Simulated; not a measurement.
Level of theory: DFT PBE, scalar-relativistic, plane waves, PAW. All cells share a 420 eV cutoff and Γ-centred k meshes spaced at most about 0.3 Å⁻¹ (about 0.25 or finer for metals, 2π included). No spin polarisation.

Energies over the elements count from the elements' standard structures at the same level, with no fitted energy shifts.

These are static total energies at zero pressure. Weakly bound directions are ill-defined at this level, which has no dispersion term (Nb2Te6Mo R-3, Te2Mo P6_3/mmc, NbTe2 C2/m). Spin–orbit coupling, which can matter for Te, is left out. Kohn–Sham gaps at this level usually fall short of measured ones. The missing spin–orbit coupling can work the other way here. The reference form of Te is held partly by dispersion forces, which this level lacks.

The competitors are the elements and 10 reference phases of this chemical system (from databases or known types, among them Nb2Te3, Nb3Te, Nb3Te4, Nb5Te4, NbTe, NbTe2, NbTe4, Te2Mo), relaxed at the same level; other known phases may be missing.

Q: Find a crystal containing Nb, Te and Mo that lies within 0.1 eV/atom of the hull of database phases or under it, and is metallic.

A: Nb₂Te₆Mo, space group R-3 (No. 148), at -0.324 eV/atom against the elements, with no gap on its mesh. Around Nb lie 6 Te at 2.80 Å; around Te lie 1 Mo at 2.77 Å and 2 Nb at 2.80 Å; Mo is surrounded by 6 Te at 2.77 Å.

```cif
data_structure
_symmetry_space_group_name_H-M 'P 1'
_symmetry_Int_Tables_number 1
_cell_length_a 8.6124
_cell_length_b 8.6124
_cell_length_c 8.6124
_cell_angle_alpha 42.677
_cell_angle_beta 42.677
_cell_angle_gamma 42.677
_cell_volume 265.89
loop_
_atom_site_label
_atom_site_type_symbol
_atom_site_fract_x
_atom_site_fract_y
_atom_site_fract_z
_atom_site_occupancy
Nb1 Nb 0.16673 0.16673 0.16673 1
Nb2 Nb 0.83327 0.83327 0.83327 1
Te1 Te 0.75019 0.42089 0.09216 1
Te2 Te 0.42089 0.09216 0.75019 1
Te3 Te 0.09216 0.75019 0.42089 1
Te4 Te 0.24981 0.57911 0.90784 1
Te5 Te 0.90784 0.24981 0.57911 1
Te6 Te 0.57911 0.90784 0.24981 1
Mo1 Mo 0.50000 0.50000 0.50000 1
```

The lowest competing mixture:

```json
{"phase": "Te2Mo", "space group": "P6_3/mmc (No. 194)", "source": "Materials Project", "share of atoms": "0.3333", "ΔE_f (eV/atom)": "-0.267"}
{"phase": "NbTe2", "space group": "C2/m (No. 12)", "source": "COD", "share of atoms": "0.6667", "ΔE_f (eV/atom)": "-0.462"}
```

The candidate lies 73 meV/atom above it. The candidate matches no cell in the subsets of the Crystallography Open Database and the Materials Project at hand. It is metastable at best. Whether it is a true minimum wasn't tested by phonons. Other answers may fit too; this one was computed.
